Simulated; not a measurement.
How the vibrations of TlI change with volume

All numbers below come from an electronic-structure code, DFT PBE+D3(BJ), scalar-relativistic, plane waves, PAW. Settings: 420 eV plane-wave cutoff, Γ-centred 6×6×6 mesh, fixed occupations. No spin polarisation. Phonons by linear response, acoustic sum rule imposed.

Equilibrium structure at this level:
```cif
data_structure
_symmetry_space_group_name_H-M 'Pm-3m'
_symmetry_Int_Tables_number 221
_cell_length_a 4.1934
_cell_length_b 4.1934
_cell_length_c 4.1934
_cell_angle_alpha 90.000
_cell_angle_beta 90.000
_cell_angle_gamma 90.000
_cell_volume 73.74
loop_
_atom_site_label
_atom_site_type_symbol
_atom_site_symmetry_multiplicity
_atom_site_Wyckoff_symbol
_atom_site_fract_x
_atom_site_fract_y
_atom_site_fract_z
_atom_site_occupancy
Tl1 Tl 1 a 0.00000 0.00000 0.00000 1
I1 I 1 b 0.50000 0.50000 0.50000 1
```

Spin–orbit coupling is left out, which matters for heavy elements. 

Cells at 0.98 and 1.02 times the equilibrium volume were relaxed in shape and atoms as far as symmetry leaves them free; γ = −d ln ν / d ln V, modes matched by rank.

Task: Give the optical frequencies at Γ without the LO field (cm⁻¹) at the three volumes and the mode Grüneisen parameters.

Result:
```tsv
0.98 V	V	1.02 V	γ	degeneracy
37	33	28	6.99	3
```

Task: What pressures hold the two strained cells, and what bulk modulus follows?

Result: 0.41 GPa at 0.98 V and -0.28 GPa at 1.02 V, so B = −dP/d ln V ≈ 17 GPa.

Task: How does the gap respond?

Result: It is 1.53, 1.61 and 1.67 eV at 0.98, 1 and 1.02 V: dE_g/d ln V = 3.5 eV.

Task: And the dielectric constants (a third of the trace)?

Result: ε∞: 7.26, 7.09, 6.93; ε0: 39.3, 46.8, 58.9, in order of rising volume.

Wall-clock times, where recorded: PBE+D3(BJ) single point (2 runs, 2 atoms), 3.2 to 4.5 s each on one thread (processor not recorded); PBE+D3(BJ) cell relaxation (2 atoms), 7.6 s on one thread of Arm Neoverse V1; PBE+D3(BJ) phonon run (3 runs), 79 to 82 s each on one thread (processor not recorded). Each time covers all that its run computed. Some hosts were shared, so the times are rough. The program was a development build.
